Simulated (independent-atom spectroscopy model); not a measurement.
# X-ray reflectivity of BN / Rh / Ta / GaAs

Model calculation of the specular X-ray reflectivity by Parratt recursion with Névot-Croce roughness and Henke factors; no beam divergence or background; θ is the grazing angle of incidence, not 2θ. Photon energy 17479.3 eV; layers from the top.

```
layer  density (g/cm³)  thickness (nm)  roughness of its top (nm)
   BN             2.06            18.8                       0.17
   Rh            11.86            16.4                       0.26
   Ta            15.66            42.6                       0.74
 GaAs             5.32       substrate                       0.93
```

| θ (°) | log₁₀ R |
| --- | --- |
| 0.06 | 0.00 |
| 0.07 | 0.00 |
| 0.08 | 0.00 |
| 0.09 | 0.00 |
| 0.1 | 0.00 |
| 0.11 | -0.01 |
| 0.12 | -0.01 |
| 0.13 | -0.02 |
| 0.14 | -0.02 |
| 0.15 | -0.02 |
| 0.16 | -0.02 |
| 0.17 | -0.02 |
| 0.18 | -0.03 |
| 0.19 | -0.04 |
| 0.2 | -0.06 |
| 0.21 | -0.10 |
| 0.22 | -0.24 |
| 0.23 | -2.72 |
| 0.24 | -0.63 |
| 0.25 | -0.68 |
| 0.26 | -0.93 |
| 0.27 | -1.51 |
| 0.28 | -1.91 |
| 0.29 | -2.57 |
| 0.3 | -1.90 |
| 0.31 | -1.90 |
| 0.32 | -1.50 |
| 0.33 | -1.62 |
| 0.34 | -1.65 |
| 0.35 | -1.74 |
| 0.36 | -2.35 |
| 0.37 | -2.31 |
| 0.38 | -2.80 |
| 0.39 | -2.94 |
| 0.4 | -2.43 |
| 0.41 | -2.56 |
| 0.42 | -2.35 |
| 0.43 | -2.10 |
| 0.44 | -2.32 |
| 0.45 | -2.39 |
| 0.46 | -2.41 |
| 0.47 | -2.98 |
| 0.48 | -3.09 |
| 0.49 | -3.03 |
| 0.5 | -3.51 |
| 0.51 | -3.16 |
| 0.52 | -2.77 |
| 0.53 | -2.85 |
| 0.54 | -2.78 |
| 0.55 | -2.63 |
| 0.56 | -2.87 |
| 0.57 | -3.10 |
| 0.58 | -3.11 |
| 0.59 | -3.51 |
| 0.6 | -3.89 |
| 0.61 | -3.51 |
| 0.62 | -3.43 |
| 0.63 | -3.45 |
| 0.64 | -3.15 |
| 0.65 | -3.08 |

The reflectivity stays below one half from 0.23° on. Away from its ends the grid shows 10 minima deeper than 0.02 in log₁₀ R, and log₁₀ R is -3.1 at 0.65°. Above the critical angle this step would barely resolve the fastest fringes.
